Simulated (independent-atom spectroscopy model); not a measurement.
**X-ray reflectivity of Co / In / Si**

Model calculation of the specular X-ray reflectivity by Parratt recursion with Névot-Croce roughness and Henke factors; no beam divergence or background; θ is the grazing angle of incidence, not 2θ. Photon energy 8047.8 eV; layers from the top.

```
layer  density (g/cm³)  thickness (nm)  roughness of its top (nm)
   Co             8.57            6.52                       0.95
   In             7.23            13.4                       0.65
   Si             2.33       substrate                       0.27
```

(θ (°), log₁₀ R): (0.100, -0.04), (0.150, -0.06), (0.200, -0.08), (0.250, -0.11), (0.300, -0.17), (0.350, -0.29), (0.400, -0.74), (0.450, -1.03), (0.500, -1.09), (0.550, -1.68), (0.600, -2.08), (0.650, -1.86), (0.700, -2.16), (0.750, -3.35), (0.800, -2.91), (0.850, -2.61), (0.900, -2.97), (0.950, -4.77), (1.000, -3.26), (1.050, -2.99), (1.100, -3.24), (1.150, -4.27), (1.200, -4.18), (1.250, -3.61), (1.300, -3.69), (1.350, -4.19), (1.400, -4.46), (1.450, -4.14), (1.500, -4.17), (1.550, -4.54), (1.600, -4.67), (1.650, -4.39), (1.700, -4.35), (1.750, -4.57), (1.800, -4.90), (1.850, -4.87), (1.900, -4.74), (1.950, -4.77), (2.000, -4.90), (2.050, -4.99), (2.100, -5.03), (2.150, -5.09), (2.200, -5.17), (2.250, -5.20), (2.300, -5.20), (2.350, -5.24), (2.400, -5.33), (2.450, -5.42), (2.500, -5.47), (2.550, -5.49), (2.600, -5.52), (2.650, -5.57), (2.700, -5.63), (2.750, -5.69), (2.800, -5.74), (2.850, -5.79), (2.900, -5.82), (2.950, -5.86), (3.000, -5.91), (3.050, -5.97)

The reflectivity stays below one half from 0.4° on. Away from its ends the grid shows 7 minima deeper than 0.02 in log₁₀ R, and log₁₀ R is -6.0 at 3.05°.
